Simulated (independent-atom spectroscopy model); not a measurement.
Calculated: specular X-ray reflectivity by Parratt recursion with Névot-Croce roughness and Henke factors; no beam divergence or background; θ is the grazing angle of incidence, not 2θ. Photon energy 10000 eV (λ = 1.2398 Å).

**Question.** A film of BaTiO₃ lies on MgO (density 3.58 g/cm³, roughness 0.87 nm). What thickness, density and surface roughness give this curve?

(θ (°), log₁₀ R): (0.060, -0.02), (0.070, -0.02), (0.080, -0.02), (0.090, -0.02), (0.100, -0.03), (0.110, -0.03), (0.120, -0.03), (0.130, -0.04), (0.140, -0.04), (0.150, -0.05), (0.160, -0.05), (0.170, -0.06), (0.180, -0.06), (0.190, -0.07), (0.200, -0.08), (0.210, -0.09), (0.220, -0.10), (0.230, -0.12), (0.240, -0.15), (0.250, -0.20), (0.260, -0.30), (0.270, -0.50), (0.280, -0.65), (0.290, -0.87), (0.300, -1.01), (0.310, -1.02), (0.320, -1.18), (0.330, -1.42), (0.340, -1.42), (0.350, -1.38), (0.360, -1.50), (0.370, -1.75), (0.380, -1.85), (0.390, -1.75), (0.400, -1.73), (0.410, -1.87), (0.420, -2.12), (0.430, -2.22), (0.440, -2.10), (0.450, -2.04), (0.460, -2.13), (0.470, -2.36), (0.480, -2.56), (0.490, -2.49), (0.500, -2.36), (0.510, -2.36), (0.520, -2.51), (0.530, -2.76), (0.540, -2.89), (0.550, -2.76), (0.560, -2.65), (0.570, -2.66), (0.580, -2.83), (0.590, -3.09), (0.600, -3.20), (0.610, -3.05), (0.620, -2.93), (0.630, -2.95), (0.640, -3.11), (0.650, -3.38)

**Answer.** The curve was made with thickness 53.2 nm, density 5.76 g/cm³ and roughness 1 nm. In a fit the fringe spacing fixes the thickness, the fringe contrast, and the critical angle where the film's is the higher one, the density, and the decay at high angle the roughness. Three successive clear minima on this grid, from 0.48° to 0.6°, give λ/(2Δsin θ) ≈ 59 nm without a refraction correction.
